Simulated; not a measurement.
### Question
Monolayer Ta2N3 (prismatic M2X3-type, P-6m2 in the vacuum cell, 5 atoms) is relaxed with plane-wave PAW r²SCAN+D4. What in-plane lattice and thickness result?

### Answer
a = 3.021 Å; 5.04 Å between the outermost nuclei.

Electronic character: metallic. Work function: 6.39 eV. Magnetic order: ferromagnetic. Net moment: 0.15 μB per atom. Bader charges: N -1.69 to -1.36, Ta +2.20 e.

The layer was typed in or built on a layer type; whether it exists free-standing was not checked. Symmetry was held in the r²SCAN+D4 relaxation; whether a distortion lowers the energy is not shown. Magnetic state: ferromagnetic, the only order run, not a proven ground state. Other orbital occupations within this spin state were not tried. No Hubbard U is applied. Spin–orbit coupling is left out wherever it is not named.

Potentials: the later of the program's two PAW sets.
